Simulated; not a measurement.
The relaxed structure here is a generated cell of Si2Mo: the first start was made by placing the elements on the sites of a structure type, and the end was not matched to a known phase here, so it may be hypothetical. Known forms of Si2Mo include space group No. 139.

The end point of a relaxation of Si$_{2}$Mo. Space group P6₃/mmc (No. 194), AFLOW prototype AB2_hP6_194_c_ad (B8_2, as in InNi2). The numbers are results of PBEsol (plane waves to 420 eV, PAW, scalar-relativistic), not measurements.

Space group P6₃/mmc (No. 194); a = 4.413 Å, b = 4.413 Å, c = 4.953 Å, α = 90.00°, β = 90.00°, γ = 120.00°

| atom | site | symmetry | x | y | z |
|---|---|---|---|---|---|
| Mo | 2c | -6m2 | 0.3333 | 0.6667 | 0.2500 |
| Si | 2a | -3m. | 0.0000 | 0.0000 | 0.0000 |
| Si | 2d | -6m2 | 0.6667 | 0.3333 | 0.2500 |

- Volume per atom: 13.92 Å³
- Density: 6.05 g/cm³
- Band gap: no gap (metallic)
- Density of states at the Fermi level: about 0.76 states/eV/atom (0.05 eV Fermi–Dirac broadening, 12×12×10 k-mesh)
- Shortest distances: Mo–Si 2.48 Å; Si–Si 2.48 Å; Mo–Mo 3.55 Å
- k-mesh: 12×12×10

Band energies at high-symmetry points (eV from the Fermi level; labels of this space group; no spin-orbit coupling), from −5 eV up to 0.9 eV:

```csv
point,energies
Γ,-4.43 -4.43 -3.30 -2.92 -2.92 -1.90 -1.90 -0.28
M,-4.66 -4.27 -2.94 -2.90 -2.37 -1.96 -0.28 0.00 0.11 0.11 0.54
K,-4.66 -4.66 -2.60 -1.31 -1.31 -0.93 0.42 0.56
A,-4.81 -4.81 -3.80 -3.80 -1.28 -1.28 -1.28 -1.28 0.61 0.61 0.61 0.61
L,-2.81 -2.81 -1.98 -1.98 -0.72 -0.72 0.80 0.80
H,-3.73 -3.73 -2.92 -2.92 -1.87 -1.87 -0.40 -0.40 0.36 0.36
```

No spin polarisation in the result.

The run could not lose the symmetry of its start: the end is stationary, and may be a saddle point rather than a minimum.

All atoms sit on sites fixed by symmetry, so only the cell could relax.
